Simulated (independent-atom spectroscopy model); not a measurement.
# X-ray fluorescence of Dy₂FeC₄

Material: Dy₂FeC₄, density 7.897 g/cm³ (from a DFT-relaxed cell). Calculated with the Sherman equation for a thick sample under monochromatic light: primary fluorescence only, ideal detector. Only a fixed set of main lines is modelled (Kα, Kβ; from Sc Lℓ, Lη, Lα, Lβ1-4,6,15, Lγ1-3; from Gd Mα and Mβ, which are rough), and Siegbahn partners within 80 eV are merged at their weighted mean. Lines under 1 keV or 0.3 % are left out.

Conditions: 30 keV photons, incidence 30°, take-off 60° from the surface.

| energy (keV) | assignment | relative intensity | depth (μm) |
| --- | --- | --- | --- |
| 1.291 | Dy Mα1,2 | 0.63 | 0.57 |
| 5.743 | Dy Lℓ | 3.2 | 4.4 |
| 6.400 | Fe Kα1,2 | 42.1 | 5.6 |
| 6.491 | Dy Lα1,2 | 100.0 | 5.8 |
| 6.534 | Dy Lη | 1.8 | 5.9 |
| 7.058 | Fe Kβ1,3 | 7.0 | 7.0 |
| 7.204 | Dy Lβ4 | 18.6 | 5.6 |
| 7.248 | Dy Lβ1 | 63.8 | 5.7 |
| 7.370 | Dy Lβ3 | 27.3 | 5.9 |
| 7.374 | Dy Lβ6 | 1.0 | 5.9 |
| 7.636 | Dy Lβ2,15 | 18.6 | 6.4 |
| 8.426 | Dy Lγ1 | 7.9 | 4.0 |
| 8.737 | Dy Lγ2,3 | 6.6 | 3.4 |

The depth is the 1/e sampling depth of each line in this geometry.

Problem. How do the shares of the listed intensity compare with the atomic fractions?

Solution. Dy: 83.6 % of the intensity, 28.6 % of the atoms; Fe: 16.4 % of the intensity, 14.3 % of the atoms. Excitation, fluorescence yield and absorption in the matrix differ from line to line. No peak is listed for C (not excited, outside the range or under the cut).
